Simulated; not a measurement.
ScCo₃C (anti-perovskite, Pm-3m), DFT-r²SCAN with PAW potentials, all energies at zero smearing, with the estimated change up to a 700 eV cutoff added, with one set of potentials and settings (totals compare only within such a set). Cell of 5 atoms (1 Sc, 3 Co, 1 C): -17787.646 eV.

```
element                             reference phase  E (eV/atom)
-------  ------------------------------------------  -----------
Sc                    P6_3/mmc, 2 atoms in the cell   -2140.5738
Co       Fm-3m, 1 atoms in the cell, spin-polarised   -5131.5584
C                     P6_3/mmc, 4 atoms in the cell    -251.6711
```

Formation energy per atom, worked out: (-17787.646 − 1×(-2140.5738) − 3×(-5131.5584) − 1×(-251.6711))/5 = -0.145 eV/atom (-14 kJ per mol of atoms), at 0 K, without zero-point energy or fitted corrections.

The workflow started from a Materials Project entry (that database holds measured and hypothetical structures alike); the Crystallography Open Database copy checked does not list it. Whether it is the stable phase at ambient conditions was not checked. The r²SCAN relaxation kept the symmetry of its start; whether a distortion lowers the energy is not shown. The run is not spin-polarised. The references are the lowest solids computed at this level, not always the standard phases.

Potentials: the later of the program's two PAW sets.
